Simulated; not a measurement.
CaSe:
```
CELL_PARAMETERS angstrom
      0.00000     2.97894     2.97894
      2.97894     0.00000     2.97894
      2.97894     2.97894     0.00000
ATOMIC_POSITIONS crystal
  Ca 0.00000 0.00000 0.00000
  Se 0.50000 0.50000 0.50000
```

Relaxed with PBE.

Task: Decompose the optical modes at the zone centre into irreducible representations, and say which are infrared and Raman allowed.

Result: Point group m-3m: Γ_opt = T1u. Infrared: T1u. Raman: none.

Task: Assign frequencies (DFPT, DFT-PBE with PAW potentials; without the LO–TO term).

Result: T1u 169 cm⁻¹.

Space group Fm-3m (rock salt). Symmetry was held in the PBE relaxation; phonons on a q-mesh show no instability.

Potentials: the later of the program's two PAW sets.
